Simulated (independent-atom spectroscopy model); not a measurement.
Data sheet for YCoC from an independent-atom model

Density 5.835 g/cm³ (from a DFT-relaxed cell); formula mass 160 g/mol; mass fractions Y 55.6 %, Co 36.9 %, C 7.5 %.

**Electron mean free paths.** Calculated: TPP-2M for λ, Dirac partial waves of free atoms for elastic scattering, and the effective attenuation length L = λ(1 − 0.738 ω), ω being the single-scattering albedo. The TPP-2M gap parameter is set to 0, which shortens the paths if the solid is an insulator. Both formulas are extrapolated above 2 keV.

TPP-2M valence count per formula unit: 16; free-electron plasmon energy 22.0 eV.

```tsv
energy (eV)	inelastic λ (nm)	elastic (nm)	transport (nm)	albedo	attenuation length (nm)
300	0.821	0.439	1.55	0.347	0.611
500	1.15	0.587	2.55	0.310	0.885
700	1.46	0.712	3.73	0.281	1.15
1000	1.90	0.878	5.78	0.247	1.55
1350	2.39	1.05	8.58	0.218	2.01
2000	3.25	1.35	14.7	0.181	2.82
2370	3.73	1.50	18.7	0.166	3.27
3000	4.51	1.75	26.3	0.146	4.02
```

**Photoelectron survey.** Simulated survey. Each area is atoms × Dirac-Hartree-Slater cross section × dipole angular factor (unpolarised light) × TPP-2M mean free path, with flat transmission and tabulated elemental binding energies, so there are no chemical shifts. The TPP-2M gap parameter is set to 0, which shortens the paths if the solid is an insulator. At this photon energy non-dipole terms are ignored and TPP-2M is extrapolated. Listed are full shells bound by more than 14 eV, with kinetic energy above 150 eV and area above 1 % of the strongest (a doublet is listed only if both partners pass the cuts on binding and kinetic energy, and then whole if its stronger partner passes 1 %); Auger lines and the 2s levels of N, O and F are left out, and shallow levels are bands in real solids.

Conditions: photon energy 5414.7 eV, 60° between source and analyser.

| binding energy (eV) | assignment | relative intensity |
| --- | --- | --- |
| 23.1 | Y 4p3/2 | 2.5 |
| 24.4 | Y 4p1/2 | 1.4 |
| 43.8 | Y 4s | 2.7 |
| 58.9 | Co 3p3/2 | 3.1 |
| 59.9 | Co 3p1/2 | 1.7 |
| 101.0 | Co 3s | 5.5 |
| 155.8 | Y 3d5/2 | 3.5 |
| 157.7 | Y 3d3/2 | 2.5 |
| 284.2 | C 1s | 2.0 |
| 298.8 | Y 3p3/2 | 19.3 |
| 310.6 | Y 3p1/2 | 10.6 |
| 392.0 | Y 3s | 16.7 |
| 778.1 | Co 2p3/2 | 22.5 |
| 793.2 | Co 2p1/2 | 12.0 |
| 925.1 | Co 2s | 33.0 |
| 2080.0 | Y 2p3/2 | 100.0 |
| 2156.0 | Y 2p1/2 | 53.9 |
| 2373.0 | Y 2s | 62.2 |

**X-ray optical constants.** Calculated from Henke scattering factors for independent atoms, n = 1 − δ + iβ; rough below about 100 eV and near edges. The attenuation length counts photoabsorption alone, and no critical angle is given where β exceeds 0.3 δ.

| hν (eV) | δ | β | attenuation length (μm) | critical angle (°) |
| --- | --- | --- | --- | --- |
| 91.84 | 4.128e-02 | 2.023e-02 | 0.0531 | – |
| 524.9 | 2.709e-03 | 1.262e-03 | 0.149 | – |
| 553 | 2.472e-03 | 1.084e-03 | 0.165 | – |
| 684 | 1.624e-03 | 5.772e-04 | 0.250 | – |
| 1253.6 | 6.137e-04 | 1.648e-04 | 0.477 | 2.01 |
| 1740 | 3.172e-04 | 5.346e-05 | 1.06 | 1.44 |
| 2293.2 | 1.808e-04 | 4.986e-05 | 0.863 | 1.09 |
| 2984.3 | 1.189e-04 | 2.222e-05 | 1.49 | 0.884 |
| 3400 | 9.295e-05 | 1.382e-05 | 2.10 | 0.781 |
| 4510.8 | 5.310e-05 | 4.986e-06 | 4.39 | 0.590 |

The total electron density is 1.58 per Å³.

**Core-loss edges.** Simulated for a thin specimen: atoms × partial cross section (first Born approximation, Dirac-Hartree-Slater continuum), single scattering, no white lines or giant resonances. Listed are K, p, d and f edges from 35 to 3200 eV; where a pair is split by more than 0.35 of the window only the lower edge is given, and overlap of windows is ignored.

Conditions: 200 keV beam, collection semi-angle 50 mrad, window 100 eV.

```
edge (eV)  assignment  relative intensity  cross section (b)
       59     Co M2,3                76.5              41300
      156      Y M4,5               100.0              54000
      284         C K                12.5               6740
      299      Y M2,3                12.3               6660
      778     Co L2,3                 5.8               3140
     2080        Y L3                0.44                236
```
